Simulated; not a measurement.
Monolayer Zr2F2N (M2XT2 MXene (fcc sites)-type, P-3m1 in the vacuum cell, 5 atoms) under equal strain ε along x and y, atoms relaxed, the unnamed program at the PBE level (PAW). Strained cells keep size and symmetry, so buckling is not allowed; words on stability below refer to the unstrained layer.

```json
[
 {"ε (%)": "-4", "tension xx (N/m)": "-6.48"},
 {"ε (%)": "-2", "tension xx (N/m)": "-2.40"},
 {"ε (%)": "0", "tension xx (N/m)": "0.00"},
 {"ε (%)": "2", "tension xx (N/m)": "?"},
 {"ε (%)": "4", "tension xx (N/m)": "7.41"}
]
```

### Question
Fit the shown tensions and predict the withheld one.

### Answer
A parabola gives σ = 0.42 + 170.1ε + (73)ε² N/m, whose slope estimates C11 + C12. At ε = 0.02 that is 3.85 N/m. The run itself gave 3.91 N/m.

The layer was typed in or built on a layer type; whether it exists free-standing was not checked. The cell was relaxed with PBE under the symmetry of its start; whether a distortion lowers the energy is not shown. The workflow began spin-polarised and lost its moments.

Potentials: the later of the program's two PAW sets.
